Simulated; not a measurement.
## Pressure against volume in Li₄Si

It was reached by relaxing an invented guess, and it needn't be the stable form of this composition.

Level of theory: DFT PBE, scalar-relativistic, plane waves, PAW. Cutoff 420 eV, Γ-centred 10×10×10 mesh (5-atom cell), Gaussian smearing of 0.10 eV, no spin polarisation.

```xyz
5
Lattice="-2.9811 2.9811 2.1458 2.9811 -2.9811 2.1458 2.9811 2.9811 -2.1458" Properties=species:S:1:pos:R:3 pbc="T T T"
Li    1.3166    3.6648    0.0000
Li    0.6837    1.6645    2.1458
Li    1.6645   -0.6837    2.1458
Li    2.2973    1.3166    0.0000
Si    0.0000    0.0000    0.0000
```

The cell was set to several volumes, with shape and atoms relaxed at each where symmetry leaves them free. Pressure is positive in compression, and energies count from the lowest row. No row has a gap on its mesh.

| row | V (Å³/atom) | P (GPa) | ΔE (meV/atom) |
| --- | --- | --- | --- |
| 1 | 13.424 | 4.73 | 24.5 |
| 2 | 13.882 | ? | ? |
| 3 | 14.340 | 2.04 | 5.5 |
| 4 | 14.797 | 0.95 | 1.3 |
| 5 | 15.255 | -0.01 | 0.0 |
| 6 | 15.713 | -0.84 | 1.2 |
| 7 | 16.170 | -1.57 | 4.7 |
| 8 | 16.780 | -2.39 | 12.2 |

Task: Find B = −V·ΔP/ΔV from rows 4 and 6 and from rows 1 and 3, and from the two its slope B′ and its value B0 at zero pressure.

Result: Rows 4 and 6 give −(14.797 + 15.713)/2 × (-0.84 − (0.95))/(15.713 − 14.797) = 29.8 GPa at a mean pressure of 0.05 GPa. Rows 1 and 3 give −(13.424 + 14.340)/2 × (2.04 − (4.73))/(14.340 − 13.424) = 40.8 GPa at a mean pressure of 3.39 GPa. So B′ = (40.8 − 29.8)/(3.39 − (0.05)) = 3.29 and B0 = 29.8 − 3.29 × (0.05) = 29.6 GPa. A third-order Birch–Murnaghan fit to all the energies gives B0 = 29.6 GPa and B′ = 3.5.

Task: Estimate the pressure and energy of row 2.

Result: From row 5, V0 = 15.255 × (1 + (-0.01)/29.6) = 15.250 Å³/atom. Murnaghan's form P = (B0/B′)·[(V0/V)^B′ − 1] gives (29.6/3.29) × [(15.250/13.882)^3.29 − 1] = 3.26 GPa; the computed pressure is 3.29 GPa, so the estimate is off by -0.03 GPa. The work of compression from row 3, with the mean of the two pressures, gives ΔE = 5.5 + (3.26 + 2.04)/2 × (14.340 − 13.882)/160.2 × 1000 = 13.1 meV/atom (1 eV/Å³ = 160.2 GPa); the computed value is 13.1 meV/atom.

All volumes keep the k mesh of the relaxed cell. A later test with randomly moved atoms came back to the same energy, though modes that don't fit the test's cell weren't probed.

Wall times with 5 atoms in the input, where recorded: PBE cell relaxation (2 runs), 11 to 45 s each; PBE fixed-volume relaxation (7 runs), 37 to 49 s each. They ran on one thread of Intel Xeon Platinum 8259CL (Skylake/Cascade Lake). Launch command: `dft run input.yaml --threads 1 --pin off --max-ram 2560MiB --backend cpu --events-out ev --progress --plain --runs-dir out`. This isn't a like-for-like benchmark. The hosts were shared with other jobs. The program was a development build.
